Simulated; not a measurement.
SiB2Mo2:
Space group Cmmm (No. 65); a = 3.045 Å, b = 11.084 Å, c = 3.113 Å, α = β = γ = 90.00°

```
atom  site  symmetry       x       y       z
----  ----  --------  ------  ------  ------
Si      2a       mmm  0.0000  0.0000  0.0000
Mo      4j       m2m  0.5000  0.1366  0.5000
B       4i       m2m  0.0000  0.2069  0.0000
```
(The calculation used a cell of 5 atoms; values per cell refer to that cell.)

Relaxed with PBEsol.

**Question.** Which orbitals make up the states near the Fermi level in PBEsol in a plane-wave PAW code?

**Answer.** Within 0.5 eV of the Fermi level: Mo 4d 68 %, B 2p 11 %, Si 3s 8 %, Si 3p 6 %. Projections are on Löwdin-orthogonalised atomic valence shells; empty p or d shells of many metals are not among them.

**Question.** Tabulate the density of states.

**Answer.** States/eV per cell of 5 atoms, in 0.25 eV bins, energy from the Fermi level.

| E (eV) | total | Mo 4d | B 2p | Si 3p |
|---|---|---|---|---|
| -7.85 | 1.02 | 0.29 | 0.33 | 0.13 |
| -7.60 | 1.04 | 0.30 | 0.35 | 0.13 |
| -7.35 | 1.08 | 0.30 | 0.39 | 0.14 |
| -7.10 | 0.99 | 0.29 | 0.38 | 0.12 |
| -6.85 | 1.05 | 0.30 | 0.41 | 0.13 |
| -6.60 | 1.35 | 0.41 | 0.51 | 0.22 |
| -6.35 | 2.20 | 0.70 | 0.86 | 0.38 |
| -6.10 | 2.22 | 0.74 | 0.84 | 0.37 |
| -5.85 | 2.45 | 0.94 | 0.84 | 0.43 |
| -5.60 | 2.30 | 0.88 | 0.83 | 0.38 |
| -5.35 | 2.33 | 0.92 | 0.85 | 0.38 |
| -5.10 | 2.61 | 1.04 | 0.87 | 0.52 |
| -4.85 | 2.83 | 1.23 | 0.88 | 0.56 |
| -4.60 | 3.13 | 1.44 | 0.94 | 0.58 |
| -4.35 | 4.63 | 2.43 | 1.33 | 0.66 |
| -4.10 | 6.02 | 3.25 | 1.58 | 0.88 |
| -3.85 | 2.92 | 1.71 | 0.63 | 0.43 |
| -3.60 | 1.93 | 1.24 | 0.37 | 0.25 |
| -3.35 | 1.69 | 1.20 | 0.28 | 0.15 |
| -3.10 | 1.48 | 1.08 | 0.24 | 0.12 |
| -2.85 | 1.01 | 0.74 | 0.15 | 0.09 |
| -2.60 | 0.73 | 0.54 | 0.10 | 0.07 |
| -2.35 | 0.70 | 0.53 | 0.08 | 0.07 |
| -2.10 | 1.42 | 1.13 | 0.12 | 0.12 |
| -1.85 | 2.47 | 1.98 | 0.18 | 0.21 |
| -1.60 | 2.75 | 2.18 | 0.20 | 0.24 |
| -1.35 | 2.84 | 2.25 | 0.21 | 0.23 |
| -1.10 | 3.42 | 2.71 | 0.23 | 0.24 |
| -0.85 | 3.31 | 2.63 | 0.23 | 0.20 |
| -0.60 | 2.10 | 1.66 | 0.17 | 0.13 |
| -0.35 | 1.85 | 1.29 | 0.20 | 0.11 |
| -0.10 | 1.31 | 0.88 | 0.16 | 0.07 |
| 0.15 | 1.79 | 1.17 | 0.22 | 0.12 |
| 0.40 | 1.64 | 1.10 | 0.18 | 0.13 |
| 0.65 | 1.55 | 1.01 | 0.16 | 0.15 |
| 0.90 | 1.89 | 1.22 | 0.23 | 0.19 |
| 1.15 | 2.18 | 1.41 | 0.28 | 0.24 |
| 1.40 | 2.66 | 1.85 | 0.32 | 0.25 |
| 1.65 | 2.79 | 2.01 | 0.32 | 0.21 |
| 1.90 | 3.21 | 2.28 | 0.41 | 0.25 |
| 2.15 | 3.81 | 2.72 | 0.49 | 0.27 |
| 2.40 | 3.98 | 2.85 | 0.50 | 0.27 |
| 2.65 | 2.52 | 1.61 | 0.42 | 0.19 |
| 2.90 | 3.17 | 1.86 | 0.63 | 0.23 |
| 3.15 | 1.89 | 0.95 | 0.41 | 0.19 |
| 3.40 | 1.81 | 0.81 | 0.45 | 0.18 |
| 3.65 | 1.97 | 0.83 | 0.49 | 0.21 |
| 3.90 | 1.52 | 0.61 | 0.36 | 0.15 |
| 4.15 | 1.87 | 0.74 | 0.43 | 0.16 |
| 4.40 | 2.17 | 0.74 | 0.48 | 0.22 |
| 4.65 | 2.09 | 0.63 | 0.44 | 0.26 |

The start of the workflow was typed in or built on a structure type; neither database checked (COD, Materials Project) lists it. Whether it is the stable phase at ambient conditions was not checked. Symmetry was held in the PBEsol relaxation; whether a distortion lowers the energy is not shown. The run is not spin-polarised. Spin–orbit coupling is left out wherever it is not named.

Potentials: the earlier of the program's two PAW sets. The files were generated under PBE; for other functionals the program regenerates the frozen cores, and for LDA and PBEsol the local potential too.
